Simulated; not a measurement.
LaCl3:
```xyz
8
Lattice="7.3153 0.0000 0.0000 -3.6576 6.3352 0.0000 0.0000 0.0000 4.2782" Properties=species:S:1:pos:R:3 pbc="T T T"
La     3.6576     2.1117     3.2087
La     0.0000     4.2235     1.0696
Cl     1.9357     4.4362     3.2087
Cl     1.7220     1.8990     1.0696
Cl     4.4413     3.8944     1.0696
Cl    -0.7836     2.4408     3.2087
Cl    -1.1521     5.7935     3.2087
Cl     4.8097     0.5418     1.0696
```

Cartesian axes are those of the cell as given.

**Question.** Give the high-frequency dielectric tensor and the Born effective charge tensors of the independent atoms from DFPT, the unnamed program at the LDA level (PAW).

**Answer.** 
ε∞:
```
3.94  0.00  0.00
0.00  3.94  0.00
0.00  0.00  4.30
```
Z* of atom 1 (La), rows: field, columns: displacement, in e:
```
 3.72   0.03   0.00
-0.03   3.72   0.00
 0.00   0.00   4.51
```
Z* of atom 3 (Cl), rows: field, columns: displacement, in e:
```
-1.52   0.49   0.00
 0.51  -0.96   0.00
 0.00   0.00  -1.50
```

Space group P6_3/m. The workflow started from a Materials Project entry (that database holds measured and hypothetical structures alike); the Crystallography Open Database copy checked does not list it. Whether it is the stable phase at ambient conditions was not checked. The LDA relaxation kept the symmetry of its start; whether a distortion lowers the energy is not shown. Spin–orbit coupling is left out wherever it is not named.

Potentials: the later of the program's two PAW sets.
